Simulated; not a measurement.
# GaAg2 and its competing phases

The calculation used DFT PBE, scalar-relativistic, plane waves, PAW. Settings: cutoff 420 eV, Γ-centred meshes spaced at most about 0.3 Å⁻¹, and about 0.25 Å⁻¹ or finer for metals (2π included), Gaussian smearing. No spin polarisation.

The zero of energy is the elements' standard structures at the same level; no fitted shifts are applied.

Temperature and zero-point effects are left out.

The competitors are the elements and 3 reference phases of this chemical system (from databases or known types: GaAg, GaAg2, GaAg3), relaxed at the same level; other known phases may be missing.

The candidate was reached from: YGa2 type (P6/mmm).

```cif
data_structure
_symmetry_space_group_name_H-M 'P 1'
_symmetry_Int_Tables_number 1
_cell_length_a 4.7730
_cell_length_b 4.7730
_cell_length_c 2.7959
_cell_angle_alpha 90.000
_cell_angle_beta 90.000
_cell_angle_gamma 120.000
_cell_volume 55.16
loop_
_atom_site_label
_atom_site_type_symbol
_atom_site_fract_x
_atom_site_fract_y
_atom_site_fract_z
_atom_site_occupancy
Ga1 Ga 0.00000 0.00000 0.00000 1
Ag1 Ag 0.33333 0.66667 0.50000 1
Ag2 Ag 0.66667 0.33333 0.50000 1
```

Q: Is it stable, and against what?

A: Not the lowest form: another structure of the same formula lies lower. Its formation energy is 0.097 eV/atom. The lowest competing phase at this composition is this:

| phase | space group | source | share of atoms | ΔE_f (eV/atom) |
| --- | --- | --- | --- | --- |
| GaAg2 | P-62m (No. 189) | Materials Project | 1.0000 | -0.048 |

The candidate lies 145 meV/atom above this phase. The candidate matches no cell in the subsets of the Crystallography Open Database and the Materials Project at hand. It is metastable at best. Whether it is a true minimum wasn't tested by phonons.
